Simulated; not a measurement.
BaSi$_{2}$ in space group P6/mmm (No. 191; Si on 2d, Ba on 1a) at seven volumes, plane-wave PAW PBEsol, shape and atoms relaxed at each. One row is withheld.

| V (Å³/atom) | P (GPa) |
|---|---|
| 21.966 | 6.90 |
| 22.690 | 4.19 |
| 23.414 | 1.93 |
| 24.138 | 0.09 |
| 24.862 | ? |
| 25.586 | -2.46 |
| 26.310 | -3.65 |

Task: Fit the shown pressures and predict the withheld one.

Result: P = (3/2)B₀(x^(7/2) − x^(5/2))[1 + (3/4)(B′ − 4)(x − 1)] with x = (V₀/V)^(2/3). Least squares on the six rows gives V₀ = 24.196 Å³/atom, B₀ = 54.2 GPa, B′ = 5.69. At V = 24.862, x = 0.9821 and P = -1.36 GPa. The run itself gave -1.08 GPa. The relaxed shape jumps just before this volume: from V = 24.138 to 24.862, a grows from 4.089 to 4.147 Å while c barely moves (5.002 to 5.007 Å), unlike the even growth of both on either side. One smooth equation of state therefore doesn't describe all the rows, and B₀ and B′ are only effective values across the jump. Whether the jump survives a denser k-mesh was not tested.

The workflow started from an entry of the Crystallography Open Database (COD), which files this formula under 2 space groups. Its standing as an ambient phase is unchecked. Symmetry was held in the PBEsol relaxation; its stability against distortions is not shown here. Scalar-relativistic: spin–orbit coupling is off unless named, which matters more the heavier the elements.

Potentials: the later of the program's two PAW sets.
